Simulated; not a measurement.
Infrared lines of transverse zone-centre modes from plane-wave PAW PBEsol:

```
ω (cm⁻¹)  relative intensity
--------  ------------------
159                      5.5
427                      3.4
523                      100
527                       48
```

Task: Which compound is it?
(A) TiB2, P6/mmm (Ti on 1a, B on 2d)
(B) Ti, hcp (Mg type)
(C) SnO2, P4_2/nmc (Sn on 2a, O on 4d)
(D) SrTiO3, I4/mcm (Sr on 4b, Ti on 4c, O on 8h, O on 4a)

Result: D, SrTiO3, I4/mcm (Sr on 4b, Ti on 4c, O on 8h, O on 4a)

The first step of the workflow began from a Materials Project structure, measured or hypothetical; the Crystallography Open Database files this formula in space group No. 140, but the cells were not matched. It is not the phase usual at ambient conditions (space group No. 221). Symmetry was held in the PBEsol relaxation. At this level the phase is dynamically unstable (imaginary phonons). The run is not spin-polarised.

Potentials: the earlier of the program's two PAW sets. The files were generated under PBE; for other functionals the program regenerates the frozen cores, and for LDA and PBEsol the local potential too.
